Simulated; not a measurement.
Ta2F2N:
```xyz
5
Lattice="2.9557 0.0000 0.0000 -1.4778 2.5597 0.0000 0.0000 0.0000 38.0000" Properties=species:S:1:pos:R:3 pbc="T T F"
F      0.0000     0.0000    16.1440
Ta     1.4778     0.8532    17.6403
N      0.0000     0.0000    19.0000
Ta     0.0000     1.7065    20.3597
F      0.0000     0.0000    21.8560
```
Free-standing layer in the xy plane with vacuum along z and no interaction between images.

Relaxed with PBE. Special points in fractions of this cell's reciprocal vectors: Γ (0.000, 0.000, 0.000); M (0.500, 0.000, 0.000); K (0.333, 0.333, 0.000).

**Question.** List the band energies nearest the Fermi level at these points for PBE with spin–orbit coupling (plane waves, PAW).

**Answer.** In eV from the Fermi level; about four levels below and three above (degenerate sets whole), none deeper than 8.9 eV; points with the same levels are listed once.

```
k                    below                above
-  -----------------------  -------------------
Γ  -0.62 -0.62 -0.40 -0.40  0.05 0.05 0.83 0.83
M  -4.11 -4.11 -1.13 -1.13  0.93 0.93 2.04 2.04
K  -1.71 -1.71 -1.63 -1.63  0.97 0.97 1.53 1.53
```

Space group P-3m1 (M2XT2 MXene (hcp sites)-type). The layer was typed in or built on a layer type; whether it exists free-standing was not checked. The cell was relaxed with PBE under the symmetry of its start; its stability against distortions is not shown here. The workflow began spin-polarised and lost its moments.

Potentials: the later of the program's two PAW sets.
